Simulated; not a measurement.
Hf₃Br₂ and its competing phases

Level of theory: DFT PBE, scalar-relativistic, plane waves, PAW. All cells share a 420 eV cutoff and Γ-centred k meshes spaced at most about 0.3 Å⁻¹ (about 0.25 or finer for metals, 2π included). No spin polarisation.

Energies over the elements count from the elements' standard structures at the same level, with no fitted energy shifts. The references include crystalline Br.

All energies are static (0 K, no zero-point motion). Weakly bound directions are ill-defined at this level, which has no dispersion term (Hf3Br2 I4/mmm, HfBr4 Pa-3). Spin–orbit coupling, which can matter for Hf, is left out. The reference form of Br is held partly by dispersion forces, which this level lacks.

The competitors are the elements and 2 reference phases of this chemical system (from databases or known types: HfBr3, HfBr4), relaxed at the same level; other known phases may be missing.

The candidate was reached from: Nb3Au2 type (I4/mmm).

```
Hf Br
1.0
    -1.65244    1.65244   12.23658
     1.65244   -1.65244   12.23658
     1.65244    1.65244  -12.23658
Hf Br
3 2
Direct
  0.00000 0.00000 0.00000
  0.41281 0.41281 0.00000
  0.58719 0.58719 0.00000
  0.15949 0.15949 0.00000
  0.84051 0.84051 0.00000
```

Q: Is it stable, and against what?

A: Not stable. Its formation energy is -0.542 eV/atom. The lowest competing mixture at this composition is this:

```
phase     space group             source  share of atoms  ΔE_f (eV/atom)
   Hf               -            element          0.5000         -0.0012
HfBr4  Pa-3 (No. 205)  Materials Project          0.5000          -1.379
```

The lowest database cell of Hf (-0.0012) lies slightly below the reference, hence the non-zero entry.

The mixture lies at -0.690 eV/atom, and the candidate lies 148 meV/atom above it (149 meV/atom from unrounded values). The candidate matches no cell in the subsets of the Crystallography Open Database and the Materials Project at hand. It is metastable at best. Whether it is a true minimum wasn't tested by phonons.
